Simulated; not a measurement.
RbHO in space group P2_1/m (No. 11; Rb on 2e, H on 2e, O on 2e), PBE in a plane-wave PAW code. The conduction-band minimum lies at Γ, with 1 equivalent valley. Second derivatives d²E/dk² of the lowest band at one valley (eV·Å²), along Cartesian directions:

```csv
direction,d²E/dk²
[100],15.70
[010],16.36
[001],17.07
[110],16.03
[101],15.68
[011],16.72
```

Q: Find the principal effective masses, the density-of-states mass and the conductivity mass.

A: Off-diagonal terms follow from H_xy = H[110] − (H_xx + H_yy)/2, and m*/mₑ = 7.620 eV·Å² over each eigenvalue: 0.44, 0.47, 0.49. One valley's DOS mass (m₁m₂m₃)^(1/3) = 0.47, conductivity mass 3/(Σ 1/mᵢ) = 0.47 mₑ.

Q: What effective density of states Nc follows at 300 K for parabolic valleys?

A: Nc = 2.509e19 × 1 × (0.47)^(3/2) ≈ 8.1e18 cm⁻³.

The workflow started from a Materials Project entry (that database holds measured and hypothetical structures alike); the Crystallography Open Database copy checked does not list it. Its standing as an ambient phase is unchecked. The cell was relaxed with PBE under the symmetry of its start; its stability against distortions is not shown here. Scalar-relativistic: spin–orbit coupling is off unless named, which matters more the heavier the elements.

Potentials: the later of the program's two PAW sets.

Edges and masses are those of Kohn–Sham bands, whose gap is no quasiparticle gap.
